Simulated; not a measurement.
Hypothetical SnS relaxed from the MnP structure type (space group Pnma, No. 62; Sn on 4c, S on 4c), not the layered herzenbergite form of the same space group, at seven volumes, plane-wave PAW PBEsol, shape and atoms relaxed at each. One row is withheld.

```json
[
 {"V (Å³/atom)": "21.159", "P (GPa)": "5.33"},
 {"V (Å³/atom)": "21.857", "P (GPa)": "3.14"},
 {"V (Å³/atom)": "22.554", "P (GPa)": "1.37"},
 {"V (Å³/atom)": "23.252", "P (GPa)": "0.00"},
 {"V (Å³/atom)": "23.949", "P (GPa)": "-1.05"},
 {"V (Å³/atom)": "24.647", "P (GPa)": "?"},
 {"V (Å³/atom)": "25.344", "P (GPa)": "-2.34"}
]
```

Q: Fit the shown pressures and predict the withheld one.

A: P = (3/2)B₀(x^(7/2) − x^(5/2))[1 + (3/4)(B′ − 4)(x − 1)] with x = (V₀/V)^(2/3). Least squares on the six rows gives V₀ = 23.258 Å³/atom, B₀ = 39.1 GPa, B′ = 8.02. At V = 24.647, x = 0.9621 and P = -1.79 GPa. The run itself gave -1.80 GPa.

The cell was relaxed with PBEsol under the symmetry of its start; of distortions, only those at the zone centre were tested. The volume moved by 38 % from the start of the relaxation. Scalar-relativistic: spin–orbit coupling is off unless named, which matters more the heavier the elements.

Potentials: the later of the program's two PAW sets.
